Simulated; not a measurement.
# Lu₂MgS₄, relaxation

Input:

```yaml
crystal:
  lattice:
    - [-0.09269035, 5.44878566, 5.56497418]
    - [5.42246726, -0.19360576, 5.66588959]
    - [5.34941019, 5.47664299, -0.12054869]
  atoms:
    - { symbol: Lu, position: [0.62064, 0.629673, 0.624107] }
    - { symbol: Lu, position: [0.134754, 0.634981, 0.615701] }
    - { symbol: Lu, position: [0.628523, 0.624363, 0.126493] }
    - { symbol: Lu, position: [0.626149, 0.115582, 0.636264] }
    - { symbol: S, position: [0.378358, 0.364915, 0.381519] }
    - { symbol: S, position: [0.377201, 0.878004, 0.871092] }
    - { symbol: S, position: [0.367152, 0.376493, 0.892156] }
    - { symbol: S, position: [0.887214, 0.368319, 0.877167] }
    - { symbol: S, position: [0.865197, 0.386211, 0.362657] }
    - { symbol: S, position: [0.887183, 0.876988, 0.881821] }
    - { symbol: S, position: [0.368905, 0.872713, 0.377433] }
    - { symbol: S, position: [0.862141, 0.881699, 0.361386] }
    - { symbol: Mg, position: [0.007791, 0.005626, 0.006833] }
    - { symbol: Mg, position: [0.251103, 0.257699, 0.252818] }
kpoints:
  mp_grid: { grid: [3, 3, 3], shift: [0.0, 0.0, 0.5] }
magnetization:
  spin_polarized: false
scf:
  occupations: { method: fermi_dirac }
  lower_state_search: "off"
hamiltonian:
  pseudopotentials: { kind: paw }
  xc: r2scan
basis:
  ecutwfc: 500
  fft_grid_basis: typed
relax:
  max_steps: 60
  cell: { p_target: 0.0 }
  f_tol: 0.03
output:
  forces: true
  stress: true
  eigenvalues: true
  populations: true
  elf: true
  write_potential: true
  volumetric_format: npy
  dos:
    e_range: [-12, 8]
    de: 0.05
    projected: { site_lists: { Lu: [Lu], Mg: [Mg], S: [S] } }
  write_density: true
  bader: false
checkpoint:
  read: saved_state
```

Launch command:

```bash
dft run input.yaml --threads 2 --pin off --max-ram 2560MiB --backend cpu --events-out ev --progress --plain --runs-dir out
```

Origin of the cell: a known structure type with other elements, at an estimated volume, so it need not be a known compound.

The smearing width isn't typed, so it takes its default of 0.1 eV.

The saved state is a converged single point of the same cell.

Steps («new basis» is an SCF on plane waves selected anew at the same cell):

| step | ΔF (meV/atom) | max force component (eV/Å) | P (GPa) | volume (Å³) | SCF iterations | step was |
| --- | --- | --- | --- | --- | --- | --- |
| 1 | 0.0 | 1.947 | -3.96 | 342.61 | 8 | accepted |
| 2 | -119.2 | 0.645 | 3.65 | 314.52 | 10 | accepted |
| 3 | -140.4 | 0.047 | -0.06 | 328.76 | 8 | accepted |
| 4 | -140.6 | 0.002 | -0.01 | 328.16 | 6 | accepted |
| 5 | -140.4 | 0.002 | -0.01 | 328.16 | 8 | new basis |

Step 1, with forces in eV/Å:

```xyz
14
Lattice="-0.093 5.449 5.565 5.422 -0.194 5.666 5.349 5.477 -0.121" Properties=species:S:1:pos:R:3:forces:R:3 pbc="T T T" step=1
Lu    6.695    6.678    6.946   -0.238    0.441   -0.021
Lu    6.724    3.983    4.273    0.101    0.048   -0.758
Lu    4.004    3.997    7.020   -0.438   -0.108    0.029
Lu    3.972    6.874    4.063    0.222   -0.165    0.312
S     3.985    4.080    4.127    1.483    1.301    1.618
S     9.386    6.656    6.969   -0.942    1.221    1.151
S     6.780    6.814    4.069   -1.548   -1.484    1.640
S     6.607    9.567    6.918    1.148   -1.653    1.295
S     3.954    6.626    6.959    0.827   -0.073   -0.987
S     9.390    9.494    9.800   -1.347   -1.670   -1.490
S     6.717    3.908    6.952   -0.571    0.740   -0.656
S     6.634    6.506    9.750    1.491    1.947   -1.510
Mg    0.066    0.079    0.074    0.022   -0.292    0.411
Mg    2.727    2.703    2.827   -0.210   -0.254   -1.035
```

Step 2, with forces in eV/Å:

```xyz
14
Lattice="-0.070 5.340 5.416 5.321 -0.116 5.463 5.267 5.333 -0.063" Properties=species:S:1:pos:R:3:forces:R:3 pbc="T T T" step=2
Lu    6.572    6.628    6.756    0.083   -0.532    0.035
Lu    6.625    3.925    4.062   -0.057   -0.104    0.314
Lu    3.904    3.947    6.809    0.591   -0.141   -0.074
Lu    3.950    6.705    4.030   -0.132   -0.075    0.008
S     4.003    4.063    4.122   -0.061   -0.088    0.225
S     9.191    6.637    6.855    0.231   -0.058   -0.149
S     6.572    6.578    4.108    0.066    0.023   -0.023
S     6.584    9.234    6.855   -0.317    0.234   -0.277
S     3.971    6.529    6.676   -0.432    0.617    0.250
S     9.177    9.218    9.438    0.156    0.044   -0.163
S     6.554    3.952    6.681    0.232   -0.149    0.374
S     6.624    6.581    9.391    0.004    0.293    0.083
Mg    0.068    0.049    0.056   -0.145   -0.068    0.042
Mg    2.676    2.648    2.771   -0.218    0.004   -0.645
```

Step 3, with forces in eV/Å:

```xyz
14
Lattice="0.014 5.488 5.462 5.498 0.013 5.462 5.502 5.492 0.010" Properties=species:S:1:pos:R:3:forces:R:3 pbc="T T T" step=3
Lu    6.898    6.880    6.847    0.008    0.005    0.004
Lu    6.893    4.136    4.118   -0.001    0.003   -0.009
Lu    4.146    4.138    6.843    0.005   -0.006   -0.004
Lu    4.153    6.879    4.115   -0.005   -0.008    0.003
S     4.217    4.203    4.171   -0.024   -0.028   -0.022
S     9.575    6.954    6.908    0.035   -0.033   -0.043
S     6.829    6.811    4.175    0.028    0.036   -0.028
S     6.974    9.555    6.908   -0.039    0.041   -0.041
S     4.222    6.811    6.786   -0.035    0.046    0.047
S     9.583    9.566    9.524    0.034    0.030    0.034
S     6.824    4.206    6.787    0.033   -0.034    0.047
S     6.975    6.950    9.519   -0.034   -0.031    0.035
Mg    0.015    0.012    0.012    0.000   -0.006    0.002
Mg    2.773    2.765    2.755   -0.004   -0.014   -0.023
```

Step 5, with forces in eV/Å:

```xyz
14
Lattice="0.001 5.477 5.472 5.479 0.001 5.472 5.477 5.476 0.002" Properties=species:S:1:pos:R:3:forces:R:3 pbc="T T T" step=5
Lu    6.864    6.857    6.855    0.000    0.000    0.000
Lu    6.864    4.119    4.119    0.000    0.001    0.000
Lu    4.125    4.120    6.854    0.001    0.000    0.001
Lu    4.125    6.857    4.119    0.000    0.000    0.001
S     4.189    4.182    4.179   -0.002   -0.001    0.000
S     9.539    6.920    6.916    0.002   -0.001    0.000
S     6.800    6.794    4.180    0.001    0.001    0.000
S     6.927    9.532    6.916   -0.001    0.001    0.001
S     4.189    6.795    6.794    0.000    0.000   -0.001
S     9.540    9.533    9.530    0.001    0.000    0.000
S     6.801    4.182    6.794    0.001   -0.001    0.000
S     6.928    6.920    9.529   -0.001    0.000    0.001
Mg    0.016    0.011    0.014    0.000    0.000   -0.001
Mg    2.756    2.751    2.750   -0.001   -0.001    0.000
```

```yaml
Free_energy_lowered_by: 140.4 meV/atom
Volume_change: -4.22 %
Final_pressure: -0.01 GPa
Relaxation_steps_listed: 5
Gap_on_the_mesh: 2.61 eV
```

Caveats: no spin-orbit coupling, though heavy elements are present.

Time: 6.5 min on 2 threads of Intel(R) Xeon(R) Platinum 8259CL CPU @ 2.50GHz (Skylake/Cascade Lake), on a shared host, peak memory 1.8 GiB, from a saved density.
